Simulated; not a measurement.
The relaxed structure here is a generated cell of Ir: the first start was made by placing the elements on the sites of a structure type, and the end was not matched to a known phase here, so it may be hypothetical. Known forms of Ir include space group No. 225.

One stationary structure of Ir. Space group P6₃/mmc (No. 194), AFLOW prototype A_hP4_194_ac (A3', as in La). Computed with r2SCAN (plane waves to 500 eV, PAW, scalar-relativistic).

```cif
data_Ir4
_chemical_formula_sum 'Ir4'
_space_group_name_H-M_alt 'P63/mmc'
_space_group_IT_number 194
_space_group_name_Hall '-P 6c 2c'
_cell_length_a 2.71935
_cell_length_b 2.71935
_cell_length_c 8.88800
_cell_angle_alpha 90.000
_cell_angle_beta 90.000
_cell_angle_gamma 120.000
loop_
_atom_site_label
_atom_site_type_symbol
_atom_site_symmetry_multiplicity
_atom_site_Wyckoff_symbol
_atom_site_fract_x
_atom_site_fract_y
_atom_site_fract_z
_atom_site_occupancy
Ir1 Ir 2 a 0.00000 0.00000 0.00000 1
Ir2 Ir 2 c 0.33333 0.66667 0.25000 1
```

For Ir, the volume per atom is 14.23 Å³ and the density is 22.43 g/cm³. The band gap is zero (metallic), the density of states at the Fermi level comes out as about 1.00 states/eV/atom (0.05 eV Fermi–Dirac broadening, 20×20×6 k-mesh) and the shortest distances is Ir–Ir 2.72 Å. The k-mesh is 20×20×6.

No spin polarisation in the result.

The run could not lose the symmetry of its start, so the end can be a saddle point.

All atoms sit on sites fixed by symmetry, so only the cell could relax.
